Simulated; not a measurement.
With LDA in a plane-wave PAW code, Ga in the orthorhombic phase (Cmcm; Ga on 8g) relaxes to a = 7.538 Å, b = 4.512 Å, c = 4.503 Å.

Electronic character: metallic (no gap).

The bulk modulus is 56.7 GPa. The highest mode at Γ lies at 7.46 THz.

The first step of the workflow began from a Materials Project structure, measured or hypothetical; the Crystallography Open Database files this formula in space group No. 63, but the cells were not matched. It is not the phase usual at ambient conditions (space group No. 64). The cell was relaxed with LDA under the symmetry of its start; of distortions, only those at the zone centre were tested. As this level gives no gap, phonon frequencies hold no LO–TO term and depend on the k-mesh and smearing (Fermi–Dirac, 0.1 eV here). Axis ratios of metals converge slowly with the k-mesh, so a and c are less sure than the volume. Scalar-relativistic: spin–orbit coupling is off unless named, which matters more the heavier the elements.

Potentials: the later of the program's two PAW sets.
